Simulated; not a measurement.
Data sheet: VN (DFT)

VN:
```xyz
2
Lattice="2.7427 0.0000 0.0000 0.0000 2.7427 0.0000 0.0000 0.0000 2.9562" Properties=species:S:1:pos:R:3 pbc="T T T"
V      1.3713     1.3713     0.0000
N      0.0000     0.0000     0.0000
```

Space group P4/mmm (No. 123); conventional cell a = b = 2.7427 Å, c = 2.9562 Å, α = β = γ = 90.00°.

Method: the unnamed program at the PBE level (PAW). The cell and atoms are relaxed at this level. Other levels are named where they apply.

Cell and energy:

| Property | Result |
|---|---|
| Volume per atom | 11.12 Å³ |
| Density | 4.85 g/cm³ |
| Formation energy from the elements (no fitted shifts) | -0.56 eV/atom |

Electronic structure:

| Property | Value |
|---|---|
| Electronic character | metallic (no gap) |
| Density of states at the Fermi level | 0.70 states/eV per atom (mean over ±0.08 eV) |

Magnetism:

| Quantity | Value |
|---|---|
| Magnetic order | non-magnetic (starting moments vanished) |

Mechanics:

| Quantity | Value |
|---|---|
| Bulk modulus (Birch–Murnaghan fit) | 111 GPa |
| Pressure derivative B′ | 7.5 |

The cell is a constructed one: a structure type filled with these elements; neither database checked (COD, Materials Project) lists it. It is not the phase usual at ambient conditions (space group No. 225). The cell was relaxed with PBE under the symmetry of its start; whether a distortion lowers the energy is not shown. The workflow began spin-polarised and lost its moments. The references are the lowest solids computed at this level, not always the standard phases (solids in place of the gases).

Potentials: the later of the program's two PAW sets.
